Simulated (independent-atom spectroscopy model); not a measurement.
Simulated: specular X-ray reflectivity by Parratt recursion with Névot-Croce roughness and Henke factors; no beam divergence or background; θ is the grazing angle of incidence, not 2θ. Photon energy 10000 eV (λ = 1.2398 Å).

**Question.** A film of Ru lies on GaN (density 6.15 g/cm³, roughness 0.36 nm). What thickness, density and surface roughness give this curve?

(θ (°), log₁₀ R): (0.100, -0.01), (0.150, -0.02), (0.200, -0.03), (0.250, -0.04), (0.300, -0.12), (0.350, -0.24), (0.400, -0.44), (0.450, -0.76), (0.500, -1.24), (0.550, -1.93), (0.600, -2.60), (0.650, -2.30), (0.700, -2.11), (0.750, -2.11), (0.800, -2.23), (0.850, -2.46), (0.900, -2.84), (0.950, -3.43), (1.000, -4.03), (1.050, -3.60), (1.100, -3.30), (1.150, -3.21), (1.200, -3.24), (1.250, -3.38), (1.300, -3.64), (1.350, -4.06), (1.400, -4.86), (1.450, -5.33), (1.500, -4.53), (1.550, -4.23), (1.600, -4.14), (1.650, -4.18), (1.700, -4.32), (1.750, -4.59), (1.800, -5.04), (1.850, -5.94), (1.900, -6.25), (1.950, -5.41), (2.000, -5.12), (2.050, -5.03), (2.100, -5.07), (2.150, -5.20), (2.200, -5.45), (2.250, -5.84), (2.300, -6.39), (2.350, -6.54), (2.400, -6.18), (2.450, -5.97), (2.500, -5.89), (2.550, -5.93), (2.600, -6.05), (2.650, -6.26), (2.700, -6.54), (2.750, -6.84), (2.800, -6.96), (2.850, -6.87), (2.900, -6.77), (2.950, -6.74), (3.000, -6.78), (3.050, -6.89)

**Answer.** The curve was made with thickness 7.73 nm, density 12.03 g/cm³ and roughness 0.53 nm. In a fit the fringe spacing fixes the thickness, the fringe contrast, and the critical angle where the film's is the higher one, the density, and the decay at high angle the roughness. Three successive clear minima on this grid, from 1.9° to 2.8°, give λ/(2Δsin θ) ≈ 7.9 nm without a refraction correction.
